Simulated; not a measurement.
Ag:
```
Ag
1.0
    2.78042     0.00000     0.00000
   -1.39021     2.40791     0.00000
    0.00000     0.00000     2.70480
Ag
1
Direct
  0.00000   0.00000   0.00000
```

Relaxed with PBEsol. Special points in fractions of this cell's reciprocal vectors: Γ (0.000, 0.000, 0.000); M (0.500, 0.000, 0.000); K (0.333, 0.333, 0.000); A (0.000, 0.000, 0.500); L (0.500, 0.000, 0.500); H (0.333, 0.333, 0.500).

Task: List the band energies nearest the Fermi level at these points for PBEsol (plane waves, PAW).

Result: In eV from the Fermi level; about four levels below and three above (degenerate sets whole), none deeper than 8.9 eV; … stands for higher levels left out; points with the same levels are listed once.

| k | below | above |
|---|---|---|
| Γ | -4.55 -4.55 -2.70 -2.70 | … |
| M | -3.88 -2.95 -2.43 -0.18 | … |
| K | -4.69 -4.69 -3.52 -3.52 | … |
| A | -4.33 -4.33 -3.65 -3.65 -1.14 | … |
| L | -5.75 -4.09 -2.36 -2.02 | 4.33 … |
| H | -5.30 -5.30 -4.13 -4.13 -2.21 | 7.07 … |

Space group P6/mmm (simple hexagonal). The start of the workflow was typed in or built on a structure type; neither database checked (COD, Materials Project) lists it. It is not the phase usual at ambient conditions (space group No. 225). The PBEsol relaxation kept the symmetry of its start. At this level the phase is mechanically unstable. No spin polarisation was allowed. Scalar-relativistic: spin–orbit coupling is off unless named, which matters more the heavier the elements.

Potentials: the earlier of the program's two PAW sets. The files were generated under PBE; for other functionals the program regenerates the frozen cores, and for LDA and PBEsol the local potential too.
